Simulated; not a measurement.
The cell whose phonons are given is a generated cell of Ir: the first start was made by placing the elements on the sites of a structure type, and the end was not matched to a known phase here, so it may be hypothetical. Known forms of Ir include space group No. 225.

Phonons of a relaxed structure of Ir by density-functional perturbation theory (low response-accuracy setting, no LO–TO term) at Γ and zone-boundary points with q components 0 or ½ of the primitive reciprocal vectors. Computed with PBEsol (plane waves to 420 eV, PAW, scalar-relativistic). Γ-centred k-mesh 16×16×16, Fermi–Dirac smearing 0.05 eV. The values are rounded to 5 cm⁻¹; in metals and narrow-gap cells they move by 10 % and more with mesh and smearing.

```
CELL_PARAMETERS angstrom
     -2.40190     2.40190     1.35871
      2.40190    -2.40190     1.35871
      2.40190     2.40190    -1.35871
ATOMIC_POSITIONS crystal
  Ir 0.75000 0.25000 0.50000
  Ir 0.00000 0.00000 0.00000
```

Space group I4₁/amd (No. 141), AFLOW prototype A_tI4_141_a (A5, as in Sn).

```
q            wavenumbers (cm⁻¹; i marks imaginary)
-----------  -------------------------------------
Γ                            0 (×3), 145, 195 (×2)
N (½, 0, 0)            55i, 80 (×2), 175, 185, 195
X (½, ½, 0)           50i (×2), 145 (×2), 170 (×2)
M (½, ½, ½)             35 (×2), 95 (×2), 205 (×2)
```

It is dynamically unstable: imaginary modes at N (½, 0, 0) (55i cm⁻¹), X (½, ½, 0) (50i cm⁻¹).

Following the mode at X (½, ½, 0) (one member of a degenerate set): The pattern moves Ir by 1.00 (largest amplitude of each element, relative to the largest of all) and lowers the symmetry to C222₁ (No. 20) in a cell of 4 atoms. On relaxation it does not go back: it reaches Cmcm (No. 63), 0.14 eV/atom below the parent; volume -1.5 %.

Space group Cmcm (No. 63); a = 2.6611 Å, b = 6.8417 Å, c = 6.7876 Å, α = β = γ = 90.00°

```csv
atom,site,symmetry,x,y,z
Ir,4a,2/m..,0.0000,0.0000,0.0000
Ir,4c,m2m,0.0000,0.7088,0.2500
```
(The calculation used a cell of 4 atoms; values per cell refer to that cell.)

No spin polarisation in the result.
